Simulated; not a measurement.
Input:

BaTe:
```cif
data_BaTe
_chemical_formula_sum 'Ba1 Te1'
_space_group_name_H-M_alt 'P 1'
_space_group_IT_number 1
_cell_length_a 4.99454
_cell_length_b 4.99454
_cell_length_c 4.99454
_cell_angle_alpha 60.000
_cell_angle_beta 60.000
_cell_angle_gamma 60.000
loop_
_space_group_symop_operation_xyz
  'x, y, z'
loop_
_atom_site_label
_atom_site_type_symbol
_atom_site_fract_x
_atom_site_fract_y
_atom_site_fract_z
_atom_site_occupancy
Ba1 Ba 0.00000 0.00000 0.00000 1
Te1 Te 0.50000 0.50000 0.50000 1
```

This is the r²SCAN-relaxed structure.

### Question
All from r²SCAN (plane waves, PAW), unless another level is named. Estimate the Bader charges.

### Answer
Ba +1.43, Te -1.43 e.

### Question
Give the electronic dielectric constant ε∞ (DFPT).

### Answer
5.31.

### Question
What about the Born charges (a third of the trace)?

### Answer
Ba +2.53, Te -2.53 e.

### Question
Give the static dielectric constant ε0 (ions relaxed, cell fixed).

### Answer
11.5.

Space group Fm-3m (rock salt). The cell was relaxed with r²SCAN under the symmetry of its start; of distortions, only those at the zone centre were tested. Spin–orbit coupling is left out wherever it is not named.

Potentials: the later of the program's two PAW sets.
